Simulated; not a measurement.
AlRu (CsCl type, space group No. 221) at seven volumes, LDA (plane waves, PAW), scaled uniformly. One row is withheld.

```tsv
V (Å³/atom)	P (GPa)
11.726	26.83
12.113	16.41
12.499	7.55
12.886	0.01
13.272	?
13.659	-11.88
14.046	-16.52
```

### Question
Fit the shown pressures and predict the withheld one.

### Answer
P = (3/2)B₀(x^(7/2) − x^(5/2))[1 + (3/4)(B′ − 4)(x − 1)] with x = (V₀/V)^(2/3). Least squares on the six rows gives V₀ = 12.887 Å³/atom, B₀ = 231 GPa, B′ = 4.36. At V = 13.272, x = 0.9806 and P = -6.38 GPa. The run itself gave -6.42 GPa.

Space group Pm-3m (CsCl type). The LDA relaxation kept the symmetry of its start; of distortions, only those at the zone centre were tested. The run is not spin-polarised.

Potentials: the earlier of the program's two PAW sets. The files were generated under PBE; for other functionals the program regenerates the frozen cores, and for LDA and PBEsol the local potential too.
